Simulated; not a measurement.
# How much energy warms a nanoscale cell?

The energy that a pulse needs to warm a small volume, and the thermal time constant, scale with heat capacity per volume.

The yardstick is MgO. A cube of 20 nm edge is warmed by 50 K from 300 K, with the heat capacity held at its 300 K value. All rows have a gap.

**Data**

Where the numbers come from: C_V, highest phonon, zero-point energy, vibrational entropy: LDA, harmonic phonons over the whole zone; volume per atom: LDA, relaxed cell.

Working rules: share of the Dulong–Petit value = C_V/24.94; C per volume = C_V/(0.6022 V); energy = C per volume × edge³ × ΔT, with 1 nm³ = 10⁻²¹ cm³.

```tsv
crystal	C_V at 300 K (J/(K·mol of atoms))	V (Å³/atom)	highest phonon (cm⁻¹)	zero-point energy (meV/atom)	vibrational entropy at 300 K (J/(K·mol of atoms))	share of 3R (%)	C per volume (J/(K·cm³))	energy (fJ)
GaAs (zinc blende)	23.2	21.98	286	34	32.7	93	1.753	0.70
BAs (zinc blende)	17.0	13.25	740	82	15.6	68	2.131	0.85
AlP (zinc blende)	20.5	20.05	494	56	21.2	82	1.698	0.68
ZnSiP2 (chalcopyrite)	20.8	18.27	508	54	23.1	83	1.891	0.76
MgO (rock salt), reference	18.3	8.99	715	75	13.4	73	3.380	1.4
AlAs (zinc blende)	22.0	22.30	395	44	27.5	88	1.638	0.66
```

Runs started from generated or typed cells of the structure named: GaAs; BAs; AlP; ZnSiP2; MgO; AlAs. Spin–orbit coupling is left out unless named.

**Worked example**

Arithmetic for BAs:

- share of 3R: 100 × 17.0/24.94 = 68 %
- heat capacity per volume: 17.0/(0.6022 × 13.25) = 2.131 J/(K·cm³)
- energy: 2.131 × 20³ × 50 × 10⁻⁶ = 0.85 fJ

Worked for MgO:

share of 3R: 100 × 18.3/24.94 = 73 %; heat capacity per volume: 18.3/(0.6022 × 8.99) = 3.380 J/(K·cm³); energy: 3.380 × 20³ × 50 × 10⁻⁶ = 1.4 fJ.

**Result**

In order of heat capacity per volume, lowest first: AlAs (1.638 ± 0.088) ≈ AlP (1.698 ± 0.091) ≈ GaAs (1.753 ± 0.094), ZnSiP2 (1.891 ± 0.10), BAs (2.131 ± 0.11), MgO (3.380 ± 0.18). The ± follows from allowances picked for this note (C_V 2 %, volume per atom 4 %, 3 % for the model), carried to first order and added in quadrature; ≈ joins neighbours closer than their two ± added in quadrature. At the edge of that rule, so that a last digit could turn the call: GaAs and ZnSiP2. 5 of the 5 others clearly beat the reference on this figure.

Share of 3R falls with zero-point energy in these rows (rank correlation −1.00 over 6 rows). The usual reason: stiff, high-frequency modes are frozen out at room temperature. Heat capacity per volume falls with volume per atom in these rows (rank correlation −0.94 over 6 rows). The usual reason: near the classical limit every atom holds 3k_B, so the number of atoms per volume decides.

**Caveats**

Constant-volume harmonic values; C_P is higher, by little in stiff crystals and by several percent in soft ones. Where several phases of a formula are at hand, those over 0.1 eV/atom above the lowest were not drawn (by r²SCAN where it compared them, else by the largest value; a layered or molecular lowest phase counts only with a dispersion term); other phases could lie lower still. The rows are a sample and no shortlist: familiar crystals first, some related and some not, whatever their agreement with measurement; tables with many equal figures were not kept. Limits of the draw: crystals with a gap; no unfamiliar magnets, and cubic perovskites only if shown or known to be stable. As a rule kept out of such tables: 4f compounds, open-shell compounds run without a Hubbard term, cells found unstable in the tests at hand, cells close to a higher symmetry, and runs set to a pressure or over 12 % in volume from the crystal's fullest run.
